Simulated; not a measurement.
Brookite TiO2 in space group Pbca (No. 61; Ti on 8c, O on 8c, O on 8c) under volume change, r²SCAN (plane waves, PAW), shape and atoms relaxed at each volume.

```csv
V (Å³/atom),E − E(relaxed) (meV/atom),P (GPa),gap on the k-mesh (eV)
9.762,68.5,23.91,2.77
10.083,…,…,…
10.405,6.9,7.06,2.74
10.727,0.0,0.00,2.74
11.049,6.1,-5.87,2.77
11.371,…,…,…
11.692,46.6,-13.28,2.91
```

### Question
What belongs in the gaps?

### Answer

- 10.083, E − E(relaxed) (meV/atom): 29.1
- 10.083, P (GPa): 15.24
- 10.083, gap on the k-mesh (eV): 2.76
- 11.371, E − E(relaxed) (meV/atom): 22.6
- 11.371, P (GPa): -10.34
- 11.371, gap on the k-mesh (eV): 2.83

Symmetry was held in the r²SCAN relaxation. No spin polarisation was allowed.

Potentials: the earlier of the program's two PAW sets. The files were generated under PBE; for other functionals the program regenerates the frozen cores, and for LDA and PBEsol the local potential too.
